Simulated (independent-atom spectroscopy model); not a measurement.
Ce₂In₈Ir: electron-excited X-ray lines

Material: Ce₂In₈Ir, density 8.681 g/cm³ (from a cell in the Crystallography Open Database). Calculated thin-foil intensities (RBEB ionisation, xraylib yields and rates) for an ideal detector. Only a fixed set of main lines is modelled (Kα, Kβ; from Sc Lℓ, Lη, Lα, Lβ1-4,6,15, Lγ1-3; from Gd Mα and Mβ, which are rough), and Siegbahn partners within 80 eV are merged at their weighted mean. Lines under 0.5 % are left out.

Input settings:

```yaml
task: "edx"
elements: ["Ce", "In", "Ir"]
counts: [2, 8, 1]
density: 8.681   # g/cm^3
beam_energy: 120.0   # keV
range_end: 20   # keV
```

Conditions: 120 keV beam, spectrum up to 20 keV.

```tsv
energy (keV)	assignment	relative intensity
1.979	Ir Mα1,2	20.0
2.052	Ir Mβ	7.7
2.905	In Lℓ	3.7
3.112	In Lη	1.1
3.286	In Lα1,2	100.0
3.487	In Lβ1	39.1
3.559	In Lβ3,4	10.1
3.608	In Lβ6	0.74
3.714	In Lβ2,15	11.0
3.922	In Lγ1	4.4
4.160	In Lγ2,3	1.9
4.289	Ce Lℓ	0.89
4.838	Ce Lα1,2	22.6
5.263	Ce Lβ1	10.0
5.276	Ce Lβ4	1.5
5.363	Ce Lβ3	2.3
5.613	Ce Lβ2,15	3.7
6.054	Ce Lγ1	1.7
6.335	Ce Lγ2,3	0.89
8.041	Ir Lℓ	0.55
9.167	Ir Lα1,2	11.3
10.510	Ir Lβ4	0.71
10.708	Ir Lβ1	4.2
10.868	Ir Lβ3	0.84
10.919	Ir Lβ2,15	2.1
12.513	Ir Lγ1	0.81
```
